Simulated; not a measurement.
Si3N4 in space group P31c (No. 159; Pearson symbol hP28) at seven volumes, r²SCAN in a plane-wave PAW code, shape and atoms relaxed at each. One row is withheld.

```csv
V (Å³/atom),P (GPa),gap on the k-mesh (eV)
9.505,?,?
9.818,16.41,5.45
10.132,7.69,5.40
10.445,0.00,5.34
10.758,-6.75,5.27
11.072,-12.65,5.00
11.385,-17.79,4.71
```

Fit the shown pressures and predict the withheld one.

P = (3/2)B₀(x^(7/2) − x^(5/2))[1 + (3/4)(B′ − 4)(x − 1)] with x = (V₀/V)^(2/3). Least squares on the six rows gives V₀ = 10.445 Å³/atom, B₀ = 239 GPa, B′ = 3.38. At V = 9.505, x = 1.0649 and P = 26.40 GPa. The run itself gave 26.25 GPa.

Do the same for the gap.

A parabola in y = ln(V/V₀) gives E_g = 5.36 + (-3.7)y + (-44)y² eV; at y = -0.0943 that is 5.33 eV. The run gave 5.49 eV, so one smooth curve does not hold; the edges may move to other bands or points.

The first step of the workflow began from a Materials Project structure. This is α-Si3N4, which like β-Si3N4 (space group No. 176) is a well-known phase at ambient conditions. The cell was relaxed with r²SCAN under the symmetry of its start; its stability against distortions is not shown here.

Potentials: the earlier of the program's two PAW sets. The files were generated under PBE; for other functionals the program regenerates the frozen cores, and for LDA and PBEsol the local potential too.
